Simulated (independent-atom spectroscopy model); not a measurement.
# TiCo₃P₄O₁₆: ion backscattering

Material: TiCo₃P₄O₁₆, density 3.489 g/cm³ (from a DFT-relaxed cell). Calculated for a thin film: kinematic factor at the mean atomic weight, Rutherford cross section in the laboratory frame with L'Ecuyer screening, area = atoms × cross section. Energy loss, isotope splitting and nuclear resonances are left out, resolution is ideal, and atoms about as light as the ion give no peak.

Conditions: 0.3 MeV ¹H ions, scattering angle 170°.

| energy (keV) | assignment | relative intensity | kinematic factor | cross section (b/sr) |
| --- | --- | --- | --- | --- |
| 233.6 | O | 47.0 | 0.7786 | 0.926 |
| 263.7 | P | 41.4 | 0.8789 | 3.26 |
| 276.0 | Ti | 22.2 | 0.9198 | 7.00 |
| 280.3 | Co | 100.0 | 0.9344 | 10.5 |

Question: How do the shares of the listed intensity compare with the atomic fractions?

Answer: Co: 47.5 % of the intensity, 12.5 % of the atoms; O: 22.3 % of the intensity, 66.7 % of the atoms; P: 19.7 % of the intensity, 16.7 % of the atoms; Ti: 10.5 % of the intensity, 4.2 % of the atoms. The Rutherford cross section grows roughly as Z².
